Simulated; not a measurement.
YSi₂Ru₂:
```
CELL_PARAMETERS angstrom
     -2.08939     2.08939     4.79584
      2.08939    -2.08939     4.79584
      2.08939     2.08939    -4.79584
ATOMIC_POSITIONS crystal
  Y  0.00000 0.00000 0.00000
  Si 0.36824 0.36824 0.00000
  Si 0.63176 0.63176 0.00000
  Ru 0.25000 0.75000 0.50000
  Ru 0.75000 0.25000 0.50000
```

Relaxed with PBE. Special points in fractions of this cell's reciprocal vectors: Γ (0.000, 0.000, 0.000); X (0.000, 0.000, 0.500); P (0.250, 0.250, 0.250); N (0.000, 0.500, 0.000); M (0.500, 0.500, -0.500); S (0.297, 0.703, -0.297); S0 (-0.297, 0.297, 0.297); R (-0.095, 0.095, 0.500); G (0.500, 0.500, -0.095).

### Question
List the band energies nearest the Fermi level at these points for PBE (plane waves, PAW).

### Answer
In eV from the Fermi level; about four levels below and three above (degenerate sets whole), none deeper than 8.9 eV; points with the same levels are listed once.

```
k                    below           above
-  -----------------------  --------------
Γ  -0.45 -0.33 -0.33 -0.19  0.08 1.44 3.03
X  -0.79 -0.65 -0.54 -0.42  1.77 1.99 3.75
P  -0.64 -0.64 -0.62 -0.57  1.90 1.90 3.38
N  -1.79 -1.67 -0.74 -0.21  0.93 2.92 3.11
M  -2.31 -2.19 -2.19 -0.07  0.42 0.42 1.33
S  -1.75 -1.46 -1.42 -1.37  1.14 1.29 2.06
R  -1.92 -1.24 -0.66 -0.35  0.50 1.78 2.06
```

Space group I4/mmm. The first step of the workflow began from a Materials Project structure, measured or hypothetical; the Crystallography Open Database files this formula in space group No. 139, but the cells were not matched. Whether it is the stable phase at ambient conditions was not checked. The PBE relaxation kept the symmetry of its start; whether a distortion lowers the energy is not shown. The run is not spin-polarised. Scalar-relativistic: spin–orbit coupling is off unless named, which matters more the heavier the elements.

Potentials: the earlier of the program's two PAW sets.
